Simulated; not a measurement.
BaHfO3:
```cif
data_BaHfO3
_chemical_formula_sum 'Ba1 Hf1 O3'
_space_group_name_H-M_alt 'Pm-3m'
_space_group_IT_number 221
_space_group_name_Hall '-P 4 2 3'
_cell_length_a 4.15809
_cell_length_b 4.15809
_cell_length_c 4.15809
_cell_angle_alpha 90.000
_cell_angle_beta 90.000
_cell_angle_gamma 90.000
loop_
_atom_site_label
_atom_site_type_symbol
_atom_site_symmetry_multiplicity
_atom_site_Wyckoff_symbol
_atom_site_fract_x
_atom_site_fract_y
_atom_site_fract_z
_atom_site_occupancy
Ba1 Ba 1 a 0.00000 0.00000 0.00000 1
Hf1 Hf 1 b 0.50000 0.50000 0.50000 1
O1 O 3 c 0.00000 0.50000 0.50000 1
```

This is the PBEsol-relaxed structure.

**Question.** All from PBEsol in a plane-wave PAW code, unless another level is named. Give the electronic dielectric constant ε∞ (DFPT).

**Answer.** 4.76.

**Question.** What about the Born charges (a third of the trace)?

**Answer.** Ba +2.77, Hf +5.85, O -2.87 e.

The cell was relaxed with PBEsol under the symmetry of its start. The run is not spin-polarised. Scalar-relativistic: spin–orbit coupling is off unless named, which matters more the heavier the elements.

Potentials: the earlier of the program's two PAW sets. The files were generated under PBE; for other functionals the program regenerates the frozen cores, and for LDA and PBEsol the local potential too.
